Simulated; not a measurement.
CsF:
```yaml
crystal:
  lattice:
    - [0.00000, 2.97808, 2.97808]
    - [2.97808, 0.00000, 2.97808]
    - [2.97808, 2.97808, 0.00000]
  atoms:
    - { symbol: Cs, position: [0.00000, 0.00000, 0.00000] }
    - { symbol: F, position: [0.50000, 0.50000, 0.50000] }
```

Relaxed with PBEsol. Special points in fractions of this cell's reciprocal vectors: Γ (0.000, 0.000, 0.000); X (0.500, 0.000, 0.500); U (0.625, 0.250, 0.625); K (0.375, 0.375, 0.750); L (0.500, 0.500, 0.500); W (0.500, 0.250, 0.750).

Q: List the band energies nearest the valence-band maximum at these points for plane-wave PAW PBEsol with spin–orbit coupling.

A: In eV from the valence-band maximum; about four levels below and three above (degenerate sets whole), none deeper than 8.9 eV; points with the same levels are listed once.

```csv
k,below,above
Γ,-0.38 -0.38 -0.38 -0.38,5.36 5.36 8.06 8.06 8.06 8.06
X,-0.15 -0.15 0.00 0.00,5.61 5.61 7.65 7.65
U,-0.46 -0.46 -0.09 -0.09,6.53 6.53 8.62 8.62
L,-0.90 -0.90 -0.88 -0.88,6.61 6.61 9.39 9.39
W,-0.20 -0.20 -0.08 -0.08,7.51 7.51 7.59 7.59
```

Space group Fm-3m (rock salt). The cell was relaxed with PBEsol under the symmetry of its start; of distortions, only those at the zone centre were tested.

Potentials: the later of the program's two PAW sets.
